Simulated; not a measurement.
The relaxed structure here is a generated cell of WSe2: the first start was made by a random draw of sites in a space group, and the end was not matched to a known phase here, so it may be hypothetical. Known forms of WSe2 include space group No. 194.

One stationary structure of WSe2. Space group Pn-3m (No. 224), AFLOW prototype A2B_cP6_224_b_a (C3, as in Cu2O). Calculation: r2SCAN (plane waves to 500 eV, PAW, scalar-relativistic).

```cif
data_Se4W2
_chemical_formula_sum 'Se4 W2'
_space_group_name_H-M_alt 'P 1'
_space_group_IT_number 1
_cell_length_a 5.40677
_cell_length_b 5.40677
_cell_length_c 5.40677
_cell_angle_alpha 90.000
_cell_angle_beta 90.000
_cell_angle_gamma 90.000
loop_
_space_group_symop_operation_xyz
  'x, y, z'
loop_
_atom_site_label
_atom_site_type_symbol
_atom_site_fract_x
_atom_site_fract_y
_atom_site_fract_z
_atom_site_occupancy
Se1 Se 0.25000 0.25000 0.25000 1
Se2 Se 0.75000 0.75000 0.25000 1
Se3 Se 0.75000 0.25000 0.75000 1
Se4 Se 0.25000 0.75000 0.75000 1
W1 W 0.50000 0.50000 0.50000 1
W2 W 0.00000 0.00000 0.00000 1
```

```yaml
volume_per_atom: 26.34 Å³
density: 7.18 g/cm³
band_gap: zero (metallic)
Density of states at the Fermi level: about 0.65 states/eV/atom (0.05 eV Fermi–Dirac broadening, 9×9×9 k-mesh)
shortest_distances: Se–W 2.34 Å
k-mesh: 9×9×9
```

Band energies at high-symmetry points (eV from the Fermi level; labels of this space group; no spin-orbit coupling), from −5 eV up to 4.0 eV:

```json
[
 {"point": "Γ", "energies": "-2.05 -2.05 -2.05 -1.98 -1.98 -1.98 -1.27 -1.27 -0.84 -0.84 -0.84 2.26 2.26 3.26"},
 {"point": "X", "energies": "-4.37 -4.37 -4.17 -4.17 -2.51 -2.51 -2.27 -2.27 -0.50 -0.50 1.15 1.15 1.47 1.47 1.85 1.85 2.35 2.35"},
 {"point": "M", "energies": "-4.44 -4.44 -4.17 -4.17 -2.95 -2.95 -2.36 -2.36 -0.48 -0.48 1.47 1.47 1.57 1.57 2.32 2.32 2.74 2.74"},
 {"point": "R", "energies": "-4.69 -4.69 -4.69 -3.49 -3.49 -1.21 -1.21 -1.17 -1.17 -1.17 0.02 0.02 0.02 3.28 3.28"}
]
```

The run was not spin-polarised, so magnetic states were not tried.

The run could not lose the symmetry of its start: the end is stationary, and may be a saddle point rather than a minimum.
